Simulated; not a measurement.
Relaxed TiRu (CsCl type):

```xyz
4
Lattice="6.0420 0.0000 0.0000 3.0210 3.0210 0.0000 0.0000 0.0000 3.0210" Properties=species:S:1:pos:R:3 pbc="T T T"
Ti     0.0000     0.0000     0.0000
Ti     3.0210     0.0000     0.0000
Ru     7.5525     1.5105     1.5105
Ru     4.5315     1.5105     1.5105
```

A phonon eigenvector at M = (0.5, 0.5, 0.0) is frozen into this cell: atom i moves by Q times the vector below, so Q is the largest atomic displacement, in Å. The cell is held. It is one choice among 2 degenerate patterns. (q is in reciprocal vectors of the primitive cell; the cell shown is doubled to hold the pattern.)

| atom | x | y | z |
|---|---|---|---|
| Ti1 | -0.601 | 0.000 | 0.000 |
| Ti2 | 0.601 | 0.000 | 0.000 |
| Ru3 | 0.000 | -1.000 | 0.000 |
| Ru4 | 0.000 | 1.000 | 0.000 |

The numbers are results of LDA (plane waves to 420 eV, PAW, scalar-relativistic), not measurements. k mesh 15×15×15 (Γ-centred), Fermi-Dirac smearing 0.05 eV. With partly filled bands, energies and forces of such displacements shift with the k mesh and the smearing. TiRu is run without spin polarisation. TiRu was relaxed with its symmetry unable to fall.

| Q (Å) | −dE/dQ from forces (eV/Å) |
|---|---|
| -0.180 | 6.762 |
| -0.150 | 5.663 |
| -0.120 | 4.547 |
| -0.090 | 3.412 |
| -0.060 | 2.264 |
| -0.030 | 1.127 |
| 0.000 | 0.000 |
| 0.030 | -1.127 |
| 0.060 | -2.264 |
| 0.090 | -3.412 |
| 0.120 | -4.547 |
| 0.150 | -5.663 |
| 0.180 | -6.762 |

**Question.** What harmonic wavenumber does the curvature at Q = 0 give?

**Answer.** 208 cm⁻¹. E″ = 37.52 eV/Å², M = Σ mᵢ|uᵢ|² = 236.8 u, ν̃ = 521.5·√(|E″|/M).

(For displaced atoms, the force is minus the slope of the energy, and its curvature is a force constant, which sets phonon frequencies.)
